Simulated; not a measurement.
An elastic tensor (GPa, Voigt order, standard axes) from PBEsol (plane waves, PAW):

```json
[
 {"": "1", "1": "108", "2": "87.0", "3": "86.9", "4": "0.0", "5": "0.0", "6": "0.0"},
 {"": "2", "1": "87.0", "2": "108", "3": "86.9", "4": "0.0", "5": "0.0", "6": "0.0"},
 {"": "3", "1": "86.9", "2": "86.9", "3": "127", "4": "0.0", "5": "0.0", "6": "0.0"},
 {"": "4", "1": "0.0", "2": "0.0", "3": "0.0", "4": "29.5", "5": "0.0", "6": "0.0"},
 {"": "5", "1": "0.0", "2": "0.0", "3": "0.0", "4": "0.0", "5": "29.5", "6": "0.0"},
 {"": "6", "1": "0.0", "2": "0.0", "3": "0.0", "4": "0.0", "5": "0.0", "6": "10.7"}
]
```

Q: Which compound is it?
(A) Si, hcp (Mg type)
(B) Ni, hcp (Mg type)
(C) Si3N4, P6_3/m (Si on 6h, N on 2d, N on 6h)
(D) Cu, hcp (Mg type)

A: A, Si, hcp (Mg type)

Space group P6_3/mmc (hcp (Mg type)). The start of the workflow was typed in or built on a structure type; the Crystallography Open Database copy checked does not list it. It is not the phase usual at ambient conditions (space group No. 227). The cell was relaxed with PBEsol under the symmetry of its start; whether a distortion lowers the energy is not shown. As this level gives no gap, shear constants depend on the k-mesh and smearing (Fermi–Dirac, 0.1 eV here). On the denser mesh and wider smearing of the elastic run this cell carries a stress of 1.3 GPa.

Potentials: the earlier of the program's two PAW sets. The files were generated under PBE; for other functionals the program regenerates the frozen cores, and for LDA and PBEsol the local potential too.
